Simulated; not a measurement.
Given:

CsBr (CsCl type, Pm-3m), a = b = c = 4.324 Å, α = β = γ = 90.00°.

This is the r²SCAN-relaxed structure.

Task: All from r²SCAN (plane waves, PAW), unless another level is named. Estimate the Bader charges.

Result: Cs +0.84, Br -0.84 e.

Symmetry was held in the r²SCAN relaxation. Spin–orbit coupling is left out wherever it is not named.

Potentials: the later of the program's two PAW sets.
